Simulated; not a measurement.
Here is the system:

Relaxed Mg₂Si (antifluorite type, space group Fm-3m):

```xyz
3
Lattice="0.0000 3.1689 3.1689 3.1689 0.0000 3.1689 3.1689 3.1689 0.0000" Properties=species:S:1:pos:R:3 pbc="T T T"
Si     0.0000     0.0000     0.0000
Mg     1.5845     1.5845     1.5845
Mg     4.7534     4.7534     4.7534
```

Scan: atom 1 (Si, nearest neighbour Mg at 2.744 Å; its periodic images, 4.5 Å or more away, move with it) is displaced towards the nearest neighbour, direction (-0.577, 0.577, 0.577) in Cartesian axes, by s. The other atoms stay.

Method: r2SCAN (plane waves to 500 eV, PAW, scalar-relativistic). k mesh 7×7×7 (Γ-centred), Fermi-Dirac smearing 0.05 eV. Energies are smeared free energies. Mg2Si was relaxed with its symmetry unable to fall. The zero of ΔE is the undisplaced structure.

The scan covers s from -0.270 to 0.270 Å in 11 points.

### Question
Is the energy the same for equal positive and negative displacements?

### Answer
Even: the same for both signs. With its periodic images moving along, the atom's site symmetry in this cell is m-3m.

### Question
What is the force constant k = d²E/ds² of this move at s = 0?

### Answer
5.29 eV/Å².

(For displaced atoms, the force is minus the slope of the energy, and its curvature is a force constant, which sets phonon frequencies.)
